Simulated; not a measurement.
TiS2:
```cif
data_S2Ti
_chemical_formula_sum 'Ti1 S2'
_space_group_name_H-M_alt 'P-3m1'
_space_group_IT_number 164
_space_group_name_Hall '-P 3 2"'
_cell_length_a 3.41480
_cell_length_b 3.41480
_cell_length_c 5.78908
_cell_angle_alpha 90.000
_cell_angle_beta 90.000
_cell_angle_gamma 120.000
loop_
_atom_site_label
_atom_site_type_symbol
_atom_site_symmetry_multiplicity
_atom_site_Wyckoff_symbol
_atom_site_fract_x
_atom_site_fract_y
_atom_site_fract_z
_atom_site_occupancy
Ti1 Ti 1 a 0.00000 0.00000 0.00000 1
S1 S 2 d 0.33333 0.66667 0.24213 1
```

Relaxed at zero pressure with plane-wave PAW r²SCAN+D4.

The volume is raised by 9 % and shape and atoms relax at that volume. What pressure results, and how do the axes share the change?

-1.4 GPa; a 0.7 %, b 0.7 %, c 7.6 %; the energy rises by 9 meV/atom.

The gap sampled on the k-mesh is 0.20 eV before. And after?

0.31 eV.

Give the new structure.


Space group P-3m1 (No. 164); a = b = 3.438 Å, c = 6.226 Å, α = β = 90.00°, γ = 120.00°

```
atom  site  symmetry       x       y       z
----  ----  --------  ------  ------  ------
Ti      1a      -3m.  0.0000  0.0000  0.0000
S       2d       3m.  0.3333  0.6667  0.2247
```

The phase is kept; no other phase was compared at this pressure.

The cell was relaxed with r²SCAN+D4 under the symmetry of its start; phonons on a q-mesh show no instability. No spin polarisation was allowed.

Potentials: the later of the program's two PAW sets.
